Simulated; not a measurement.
YbPd (CsCl type, Pm-3m) at seven volumes, plane-wave PAW r²SCAN, scaled uniformly. One row is withheld.

```json
[
 {"V (Å³/atom)": "18.908", "P (GPa)": "9.21"},
 {"V (Å³/atom)": "19.532", "P (GPa)": "5.55"},
 {"V (Å³/atom)": "20.155", "P (GPa)": "?"},
 {"V (Å³/atom)": "20.778", "P (GPa)": "0.00"},
 {"V (Å³/atom)": "21.402", "P (GPa)": "-2.13"},
 {"V (Å³/atom)": "22.025", "P (GPa)": "-3.95"},
 {"V (Å³/atom)": "22.648", "P (GPa)": "-5.49"}
]
```

Q: Fit the shown pressures and predict the withheld one.

A: P = (3/2)B₀(x^(7/2) − x^(5/2))[1 + (3/4)(B′ − 4)(x − 1)] with x = (V₀/V)^(2/3). Least squares on the six rows gives V₀ = 20.778 Å³/atom, B₀ = 77.9 GPa, B′ = 4.75. At V = 20.155, x = 1.0205 and P = 2.55 GPa. The run itself gave 2.52 GPa.

The workflow started from an entry of the Crystallography Open Database (COD). Its standing as an ambient phase is unchecked. The r²SCAN relaxation kept the symmetry of its start; whether a distortion lowers the energy is not shown. The final state is ferromagnetic, the only order run, not a proven ground state. The 4f shell is in the valence, and the state reached may lie above the lowest one. Other orbital occupations within this spin state were not tried. No Hubbard U is applied. Spin–orbit coupling is left out wherever it is not named.

Potentials: the later of the program's two PAW sets.
